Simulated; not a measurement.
A comparison from first-principles data. The energy that a pulse needs to warm a small volume, and the thermal time constant, scale with heat capacity per volume.

The yardstick is AlN. A cube of 50 nm edge is warmed by 100 K from 300 K, with the heat capacity held at its 300 K value. All rows have a gap.

Computed with a plane-wave PAW program. C_V, highest phonon, zero-point energy, vibrational entropy: PBE, harmonic phonons over the whole zone; volume per atom: PBE, relaxed cell. The D3 dispersion term is added in values of the rows MoSe2.

Runs started from generated or typed cells of the structure named: ZnSe; AlN. Whether these are the forms stable at ambient conditions was not checked: SiC (P6₃mc, hP16). Spin–orbit coupling is left out unless named.

| crystal | C_V at 300 K (J/(K·mol of atoms)) | V (Å³/atom) | highest phonon (cm⁻¹) | zero-point energy (meV/atom) | vibrational entropy at 300 K (J/(K·mol of atoms)) |
|---|---|---|---|---|---|
| ZnSe (zinc blende) | 23.8 | 23.55 | 235 | 27 | 37.4 |
| SiC (P6₃mc, hP16) | 13.8 | 10.50 | 943 | 108 | 8.7 |
| AlN (wurtzite), reference | 15.5 | 10.65 | 882 | 95 | 10.7 |
| MoSe2 (P6₃/mmc) | 22.8 | 19.74 | 350 | 38 | 29.0 |

Working rules: share of the Dulong–Petit value = C_V/24.94; C per volume = C_V/(0.6022 V); energy = C per volume × edge³ × ΔT, with 1 nm³ = 10⁻²¹ cm³.

Q: Work out share of 3R, heat capacity per volume and energy for SiC (P6₃mc, hP16).

A: 
- share of 3R: 100 × 13.8/24.94 = 55 %
- heat capacity per volume: 13.8/(0.6022 × 10.50) = 2.182 J/(K·cm³)
- energy: 2.182 × 50³ × 100 × 10⁻⁶ = 27 fJ

Q: Which order results for heat capacity per volume (lowest first)?

A: The same steps for every row:

| crystal | share of 3R (%) | C per volume (J/(K·cm³)) | energy (fJ) |
|---|---|---|---|
| ZnSe (zinc blende) | 95 | 1.678 | 21 |
| SiC (P6₃mc, hP16) | 55 | 2.182 | 27 |
| AlN (wurtzite), reference | 62 | 2.417 | 30 |
| MoSe2 (P6₃/mmc) | 91 | 1.918 | 24 |

In order of heat capacity per volume, lowest first: ZnSe (1.678 ± 0.090), MoSe2 (1.918 ± 0.10), SiC (P6₃mc, hP16) (2.182 ± 0.12), AlN (2.417 ± 0.13). The ± follows from allowances picked for this note (C_V 2 %, volume per atom 4 %, 3 % for the model), carried to first order and added in quadrature; ≈ joins neighbours closer than their two ± added in quadrature. On this figure 3 of 3 candidates do clearly better than the reference.

Constant-volume harmonic values; C_P is higher, by little in stiff crystals and by several percent in soft ones. Where several phases of a formula are at hand, those over 0.1 eV/atom above the lowest were not drawn (by r²SCAN where it compared them, else by the largest value; a layered or molecular lowest phase counts only with a dispersion term); other phases could lie lower still. Each row is the phase named, which need not be the stable one under ambient conditions. Rows were sampled with a lean to familiar crystals, related or not, whatever their agreement with measurement; tables with many equal figures were not kept. Limits of the draw: crystals with a gap; no unfamiliar magnets, and cubic perovskites only if shown or known to be stable. As a rule kept out of such tables: 4f compounds, open-shell compounds run without a Hubbard term, cells found unstable in the tests at hand, cells close to a higher symmetry, and runs set to a pressure or over 12 % in volume from the crystal's fullest run.
